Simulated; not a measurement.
NaZnSb:
```
NaZnSb
1.0
    4.47096     0.00000     0.00000
    0.00000     4.47096     0.00000
    0.00000     0.00000     7.50021
Zn Na Sb
2 2 2
Direct
  0.00000   0.00000   0.50000
  0.50000   0.50000   0.50000
  0.50000   0.00000   0.15742
  0.00000   0.50000   0.84258
  0.50000   0.00000   0.72314
  0.00000   0.50000   0.27686
```

Relaxed with PBE. Special points in fractions of this cell's reciprocal vectors: Γ (0.000, 0.000, 0.000); X (0.000, 0.500, 0.000); M (0.500, 0.500, 0.000); Z (0.000, 0.000, 0.500); R (0.000, 0.500, 0.500); A (0.500, 0.500, 0.500).

Task: List the band energies nearest the Fermi level at these points for PBE (plane waves, PAW).

Result: In eV from the Fermi level; about four levels below and three above (degenerate sets whole), none deeper than 8.9 eV; points with the same levels are listed once.

```csv
k,below,above
Γ,-2.09 -2.09 -0.51 -0.38,0.05 0.05 0.77
X,-2.22 -2.22 -0.68 -0.68,1.57 1.57 3.50 3.50
M,-2.53 -2.53 -2.40 -2.40,0.86 0.86 1.25 1.25
Z,-2.01 -2.01 -0.47 -0.21 -0.21,1.41 2.51 2.62
R,-1.29 -1.29 -0.67 -0.67,0.65 0.65 2.58 2.58
A,-2.84 -2.84 -2.59 -2.59,2.44 2.44 2.47 2.47
```

Space group P4/nmm. The workflow started from an entry of the Crystallography Open Database (COD). Whether it is the stable phase at ambient conditions was not checked. Symmetry was held in the PBE relaxation; whether a distortion lowers the energy is not shown. Spin–orbit coupling is left out wherever it is not named.

Potentials: the later of the program's two PAW sets.
